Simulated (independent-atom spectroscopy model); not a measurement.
Angle-resolved photoemission from 1.7 nm Nb on Si

Calculated: angle-resolved photoelectron peak ratio of a uniform film on a substrate, with effective attenuation lengths from TPP-2M inelastic mean free paths (nominal band gaps) corrected for elastic scattering by the single-scattering albedo, Dirac-Hartree-Slater cross sections, magic-angle geometry in the dipole approximation. Angles are from the surface normal. Film Nb (7.61 g/cm³) on Si (2.33 g/cm³), photon energy 1486.7 eV, peaks Nb 3p3/2 (film) and Si 2s (substrate).

Attenuation lengths: 1.68 nm for the film peak in the film, 1.94 nm for the substrate peak in the film and 2.75 nm in the substrate.

The ratio is R = R∞·[1 − exp(−d/(L_f cos θ))]/exp(−d/(L_s cos θ)), with L_f and L_s the first two lengths and R∞ = 3.508 the ratio of the bulk signals, which holds the third.

```tsv
emission angle (°)	film/substrate ratio
0	5.37
10	5.49
20	5.88
30	6.66
40	8.08
45	9.22
50	10.9
55	13.4
```
